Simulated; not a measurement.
Ti₂COS:
```yaml
crystal:
  lattice:
    - [3.10630, 0.00000, 0.00000]
    - [-1.55315, 2.69013, 0.00000]
    - [0.00000, 0.00000, 36.00000]
  atoms:
    - { symbol: O, position: [0.00000, 0.00000, 0.43084] }
    - { symbol: Ti, position: [0.33333, 0.66667, 0.45498] }
    - { symbol: C, position: [0.66667, 0.33333, 0.49179] }
    - { symbol: Ti, position: [0.00000, 0.00000, 0.52487] }
    - { symbol: S, position: [0.33333, 0.66667, 0.56916] }
```
The layer is periodic in x and y and isolated along z.

Relaxed with PBE. Special points in fractions of this cell's reciprocal vectors: Γ (0.000, 0.000, 0.000); M (0.500, 0.000, 0.000); K (0.333, 0.333, 0.000).

**Question.** List the band energies nearest the Fermi level at these points for plane-wave PAW PBE.

**Answer.** In eV from the Fermi level; about four levels below and three above (degenerate sets whole), none deeper than 8.9 eV; points with the same levels are listed once.

```tsv
k	below	above
Γ	-3.83 -1.96 -1.96 -1.24	0.51 0.51 0.83 0.83
M	-2.41 -1.74 -0.73 -0.11	1.47 1.83 2.12
K	-3.62 -2.85 -2.62 -2.37	1.14 1.31 2.20
```

Space group P3m1 (Janus MXene-type). The layer was typed in or built on a layer type; whether it exists free-standing was not checked. The PBE relaxation kept the symmetry of its start; whether a distortion lowers the energy is not shown. The run is not spin-polarised. Without spin polarisation and U, an open-shell compound can come out a false metal.

Potentials: the later of the program's two PAW sets.
